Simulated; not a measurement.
Question: Each is relaxed and computed with PBE in a plane-wave PAW code. Which is the only metal?
(A) TaN, I4_1md (Ta on 4a, N on 4a)
(B) TaGe2, fluorite
(C) GeSe, wurtzite
(D) KTaO3, cubic perovskite

Answer: B, TaGe2, fluorite. TaGe2: metal; GeSe: gap 0.91 eV (indirect); KTaO3: gap 2.16 eV (indirect); TaN: gap 0.57 eV (indirect). Constructed cells (a structure type filled with these elements, in neither database checked): TaGe2, fluorite; GeSe, wurtzite; TaN, I4_1md (Ta on 4a, N on 4a). Not the usual ambient phase: TaGe2, fluorite (the real compound is hexagonal, CrSi2 type); GeSe, wurtzite; TaN, I4_1md (Ta on 4a, N on 4a). Unstable at this level: KTaO3, cubic perovskite. All cells were relaxed under the symmetry of their starts (and spin orders); stability against distortions was not tested throughout. Rows with no word on spin ran without spin polarisation. Spin–orbit coupling is left out wherever it is not named.

Potentials: the later of the program's two PAW sets.
